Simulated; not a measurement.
BAs (zinc blende, F-43m) at seven volumes, r²SCAN (plane waves, PAW), scaled uniformly. One row is withheld.

```tsv
V (Å³/atom)	P (GPa)	gap on the k-mesh (eV)
12.453	16.08	1.27
12.863	9.89	1.31
13.274	4.57	1.34
13.684	0.01	1.37
14.095	?	?
14.505	-7.28	1.43
14.916	-10.17	1.46
```

Q: Fit the shown pressures and predict the withheld one.

A: P = (3/2)B₀(x^(7/2) − x^(5/2))[1 + (3/4)(B′ − 4)(x − 1)] with x = (V₀/V)^(2/3). Least squares on the six rows gives V₀ = 13.685 Å³/atom, B₀ = 141 GPa, B′ = 4.06. At V = 14.095, x = 0.9805 and P = -3.92 GPa. The run itself gave -3.91 GPa.

Q: Do the same for the gap.

A: A straight line in y = ln(V/V₀) is enough at this precision: E_g = 1.37 + (1.0)y eV; at y = 0.0295 that is 1.40 eV. The run gave 1.40 eV.

Symmetry was held in the r²SCAN relaxation. The volume moved by 18 % from the start of the relaxation. Scalar-relativistic: spin–orbit coupling is off unless named, which matters more the heavier the elements.

Potentials: the later of the program's two PAW sets.
